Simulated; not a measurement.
W2NS2:
```yaml
crystal:
  lattice:
    - [3.00482, 0.00000, 0.00000]
    - [-1.50241, 2.60225, 0.00000]
    - [0.00000, 0.00000, 38.00000]
  atoms:
    - { symbol: S, position: [0.33333, 0.66667, 0.41981] }
    - { symbol: W, position: [0.66667, 0.33333, 0.46207] }
    - { symbol: N, position: [0.00000, 0.00000, 0.50411] }
    - { symbol: W, position: [0.33333, 0.66667, 0.53755] }
    - { symbol: S, position: [0.00000, 0.00000, 0.58019] }
```
The layer is periodic in x and y and isolated along z.

Relaxed with r²SCAN+D4.

Q: All from r²SCAN+D4 (plane waves, PAW), unless another level is named. Give the electronic character.

A: metallic.

Q: What about the work function?

A: 4.20 from the upper, 5.17 eV from the lower vacuum level.

Q: Give the gap with spin–orbit coupling.

A: none.

Space group P3m1 (M2XT2 MXene (mixed sites)-type). The layer was typed in or built on a layer type; whether it exists free-standing was not checked. Symmetry was held in the r²SCAN+D4 relaxation; whether a distortion lowers the energy is not shown. The workflow began spin-polarised and lost its moments. Spin–orbit coupling is left out wherever it is not named.

Potentials: the later of the program's two PAW sets.
